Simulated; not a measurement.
Given:

TiCo:
```
TiCo
1.0
    2.98868     0.00000     0.00000
    0.00000     2.98868     0.00000
    0.00000     0.00000     2.98868
Ti Co
1 1
Direct
  0.00000   0.00000   0.00000
  0.50000   0.50000   0.50000
```
The run is spin-polarised.

This is the r²SCAN-relaxed structure.

Task: All from the unnamed program at the r²SCAN level (PAW), unless another level is named. Predict the magnetic order.

Result: ferrimagnetic.

Space group Pm-3m (CsCl type). The cell was relaxed with r²SCAN under the symmetry of its start, as lowered by the spin order. Spin order of the final state: ferrimagnetic, chosen from 4 collinear starts compared on coarse meshes (ties went to the first, and starts can fall back to one state), not a proven ground state. Other orbital occupations within this spin state were not tried. For itinerant 3d metals, meta-GGAs of the SCAN family and hybrids are commonly reported to give too large moments.

Potentials: the later of the program's two PAW sets.
